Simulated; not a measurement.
Cr$_{2}$F$_{2}$N:
```
CELL_PARAMETERS angstrom
      3.02001     0.00000     0.00000
      0.00000     5.30608     0.00000
      0.00000     0.00000    35.00000
ATOMIC_POSITIONS crystal
  F  0.00000 0.33887 0.43562
  Cr 0.50000 0.17379 0.46887
  N  0.00000 0.00000 0.50000
  Cr 0.50000 0.82621 0.53113
  F  0.00000 0.66113 0.56438
  F  0.50000 0.83887 0.43562
  Cr 0.00000 0.67379 0.46887
  N  0.50000 0.50000 0.50000
  Cr 0.00000 0.32621 0.53113
  F  0.50000 0.16113 0.56438
```
The run is spin-polarised.
The layer is periodic in x and y and isolated along z.

Relaxed with PBE.

**Question.** All from PBE (plane waves, PAW), unless another level is named. Give the net moment.

**Answer.** 0.00 μB per atom.

**Question.** Next, the magnetic order?

**Answer.** antiferromagnetic.

Space group C2/m (M2XT2 MXene-type). F started on the hcp sites, in line with N, and slid during the relaxation to the fcc sites, in line with the Cr of the far side. The layer was typed in or built on a layer type; whether it exists free-standing was not checked. The PBE relaxation kept the symmetry of its start, as lowered by the spin order; its stability against distortions is not shown here. The final state is antiferromagnetic, chosen from 4 collinear starts compared on coarse meshes with F still on the hcp sites, and not compared again after the slide (ties went to the first, and starts can fall back to one state), not a proven ground state. The program gave a warning on the electronic state, which may not be the lowest. No Hubbard U is applied.

Potentials: the later of the program's two PAW sets.
